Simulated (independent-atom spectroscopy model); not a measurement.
## X-ray reflectivity of PbS / Si

Calculated: specular X-ray reflectivity by Parratt recursion with Névot-Croce roughness and Henke factors; no beam divergence or background; θ is the grazing angle of incidence, not 2θ. Photon energy 8047.8 eV; layers from the top.

```csv
layer,density (g/cm³),thickness (nm),roughness of its top (nm)
PbS,6.79,22,0.32
Si,2.33,substrate,0.35
```

| θ (°) | log₁₀ R |
| --- | --- |
| 0.09 | -0.02 |
| 0.13 | -0.04 |
| 0.17 | -0.05 |
| 0.21 | -0.07 |
| 0.25 | -0.10 |
| 0.29 | -0.15 |
| 0.33 | -0.28 |
| 0.37 | -0.81 |
| 0.41 | -1.24 |
| 0.45 | -1.14 |
| 0.49 | -1.59 |
| 0.53 | -2.23 |
| 0.57 | -1.83 |
| 0.61 | -1.81 |
| 0.65 | -2.20 |
| 0.69 | -2.88 |
| 0.73 | -2.47 |
| 0.77 | -2.29 |
| 0.81 | -2.48 |
| 0.85 | -3.07 |
| 0.89 | -3.23 |
| 0.93 | -2.78 |
| 0.97 | -2.73 |
| 1.01 | -3.03 |
| 1.05 | -3.71 |
| 1.09 | -3.45 |
| 1.13 | -3.10 |
| 1.17 | -3.13 |
| 1.21 | -3.51 |
| 1.25 | -4.15 |
| 1.29 | -3.69 |
| 1.33 | -3.41 |
| 1.37 | -3.48 |
| 1.41 | -3.91 |
| 1.45 | -4.46 |
| 1.49 | -3.92 |
| 1.53 | -3.69 |
| 1.57 | -3.80 |
| 1.61 | -4.27 |
| 1.65 | -4.71 |

The reflectivity stays below one half from 0.37° on. Away from its ends the grid shows 7 minima deeper than 0.02 in log₁₀ R, and log₁₀ R is -4.7 at 1.65°.
